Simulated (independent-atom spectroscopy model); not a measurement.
# Data sheet for Fe₂Mo from an independent-atom model

Density 9.474 g/cm³ (from a cell in the Crystallography Open Database); formula mass 208 g/mol; mass fractions Fe 53.8 %, Mo 46.2 %.

**Electron mean free paths.** Calculated: TPP-2M for λ, Dirac partial waves of free atoms for elastic scattering, and the effective attenuation length L = λ(1 − 0.738 ω), ω being the single-scattering albedo. The TPP-2M gap parameter is set to 0, which shortens the paths if the solid is an insulator. Both formulas are extrapolated above 2 keV.

TPP-2M valence count per formula unit: 22; free-electron plasmon energy 28.9 eV.

```
energy (eV)  inelastic λ (nm)  elastic (nm)  transport (nm)  albedo  attenuation length (nm)
        300             0.683         0.319           0.920   0.426                    0.468
        500             0.943         0.417            1.51   0.385                    0.675
        700              1.19         0.497            2.20   0.351                    0.882
       1070              1.62         0.624            3.73   0.303                     1.26
       3000              3.62          1.13            15.5   0.190                     3.11
       5000              5.49          1.57            33.3   0.142                     4.91
       7760              7.90          2.13            66.2   0.107                     7.28
       8000              8.11          2.17            69.5   0.104                     7.48
```

**Photoelectron survey.** Simulated without chemical shifts from Dirac-Slater cross sections, dipole angular factors and TPP-2M paths; analyser transmission is flat. The TPP-2M gap parameter is set to 0, which shortens the paths if the solid is an insulator. Listed are full shells bound by more than 14 eV, with kinetic energy above 150 eV and area above 1 % of the strongest (a doublet is listed only if both partners pass the cuts on binding and kinetic energy, and then whole if its stronger partner passes 1 %); Auger lines and the 2s levels of N, O and F are left out, and shallow levels are bands in real solids.

Conditions: photon energy 1486.7 eV, 54.7° between source and analyser.

| binding energy (eV) | assignment | relative intensity |
| --- | --- | --- |
| 35.5 | Mo 4p3/2 | 6.5 |
| 37.6 | Mo 4p1/2 | 3.4 |
| 52.7 | Fe 3p | 24.8 |
| 63.2 | Mo 4s | 3.3 |
| 91.3 | Fe 3s | 10.9 |
| 227.9 | Mo 3d5/2 | 37.6 |
| 231.1 | Mo 3d3/2 | 25.9 |
| 394.0 | Mo 3p3/2 | 36.6 |
| 411.6 | Mo 3p1/2 | 18.5 |
| 506.3 | Mo 3s | 13.5 |
| 706.8 | Fe 2p3/2 | 100.0 |
| 719.9 | Fe 2p1/2 | 51.2 |
| 844.6 | Fe 2s | 38.1 |

**Photon attenuation.** Calculated by the mixture rule from the Elam, Ravel and Sieber tables (narrow beam).

```
hν (keV)  μ/ρ (cm²/g)  half-value layer (mm)  photo (%)  coherent (%)  incoherent (%)
    3.17         1067               0.000686       99.6           0.4             0.0
    4.94        337.6                0.00217       99.0           0.9             0.0
   8.048        233.1                0.00314       99.1           0.9             0.0
      15        43.89                 0.0167       97.3           2.4             0.2
      40        7.930                 0.0923       95.1           3.3             1.6
     100       0.7063                   1.04       74.5           7.9            17.6
   122.1       0.4503                   1.62       64.6           8.7            26.7
   140.5       0.3390                   2.16       56.5           8.9            34.5
     356       0.1073                   6.82       12.0           4.8            83.1
```

**Core-loss edges.** Simulated for a thin specimen: atoms × partial cross section (first Born approximation, Dirac-Hartree-Slater continuum), single scattering, no white lines or giant resonances. Listed are K, p, d and f edges from 35 to 3200 eV; where a pair is split by more than 0.35 of the window only the lower edge is given, and overlap of windows is ignored.

Conditions: 80 keV beam, collection semi-angle 20 mrad, window 100 eV.

```
edge (eV)  assignment  relative intensity  cross section (b)
       36     Mo N2,3               100.0             216000
       53     Fe M2,3                59.1              63900
      228     Mo M4,5                20.1              43500
      394     Mo M2,3                 2.2               4840
      707     Fe L2,3                 3.5               3740
     2520       Mo L3               0.029               63.3
```
